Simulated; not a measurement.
**How far is this BaZn₂H₆ from the hull?**

Method: DFT PBE, scalar-relativistic, plane waves, PAW. All cells share a 420 eV cutoff and Γ-centred k meshes spaced at most about 0.3 Å⁻¹ (about 0.25 or finer for metals, 2π included). No spin polarisation.

Formation energies are uncorrected and refer to the elements' standard structures at the same level (H₂ as a molecule).

These are static total energies at zero pressure. With hydrogen, zero-point motion can shift formation energies by some tens of meV/atom.

The competitors are the elements and 6 reference phases of this chemical system (from databases or known types: Ba2Zn, BaH2, BaZn, BaZn13, BaZn2, BaZn5), relaxed at the same level; other known phases may be missing.

The candidate was reached from: ordered vacancies on the A sites of perovskite.

```cif
data_structure
_symmetry_space_group_name_H-M 'P 1'
_symmetry_Int_Tables_number 1
_cell_length_a 5.3104
_cell_length_b 5.3104
_cell_length_c 3.9444
_cell_angle_alpha 90.000
_cell_angle_beta 90.000
_cell_angle_gamma 90.000
_cell_volume 111.23
loop_
_atom_site_label
_atom_site_type_symbol
_atom_site_fract_x
_atom_site_fract_y
_atom_site_fract_z
_atom_site_occupancy
Ba1 Ba 0.50000 0.50000 0.50000 1
Zn1 Zn 0.00000 0.50000 0.00000 1
Zn2 Zn 0.50000 0.00000 0.00000 1
H1 H 0.00000 0.50000 0.50000 1
H2 H 0.50000 0.00000 0.50000 1
H3 H 0.26021 0.73979 0.00000 1
H4 H 0.73979 0.26021 0.00000 1
H5 H 0.26021 0.26021 0.00000 1
H6 H 0.73979 0.73979 0.00000 1
```

The lowest competing mixture at this composition:

| phase | space group | source | share of atoms | ΔE_f (eV/atom) |
| --- | --- | --- | --- | --- |
| H₂ gas | - | element | 0.4786 | 0.000 |
| BaH2 | Pnma (No. 62) | Materials Project | 0.2821 | -0.511 |
| BaZn13 | Fm-3c (No. 226) | Materials Project | 0.2393 | -0.182 |

**Question.** What are the hull's energy here, the candidate's formation energy and its margin?

**Answer.** The hull lies at -0.188 eV/atom, the weighted sum of the last column. The candidate has -0.078 eV/atom, which is 110 meV/atom above it. The candidate matches no cell in the subsets of the Crystallography Open Database and the Materials Project at hand. At finite temperature the entropy of the gas favours decomposition further.
